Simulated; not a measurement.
InAs (rock salt, Fm-3m) at seven volumes, PBE in a plane-wave PAW code, scaled uniformly. One row is withheld.

```tsv
V (Å³/atom)	P (GPa)
21.628	7.17
22.341	4.37
23.054	1.99
23.767	0.00
24.480	-1.67
25.193	-3.07
25.906	?
```

**Question.** Fit the shown pressures and predict the withheld one.

**Answer.** P = (3/2)B₀(x^(7/2) − x^(5/2))[1 + (3/4)(B′ − 4)(x − 1)] with x = (V₀/V)^(2/3). Least squares on the six rows gives V₀ = 23.769 Å³/atom, B₀ = 60.7 GPa, B′ = 4.76. At V = 25.906, x = 0.9442 and P = -4.26 GPa. The run itself gave -4.24 GPa.

The cell is a constructed one: a structure type filled with these elements; the Crystallography Open Database copy checked does not list it. It is not the phase usual at ambient conditions (space group No. 216). The cell was relaxed with PBE under the symmetry of its start; whether a distortion lowers the energy is not shown. The volume moved by 17 % from the start of the relaxation.

Potentials: the later of the program's two PAW sets.
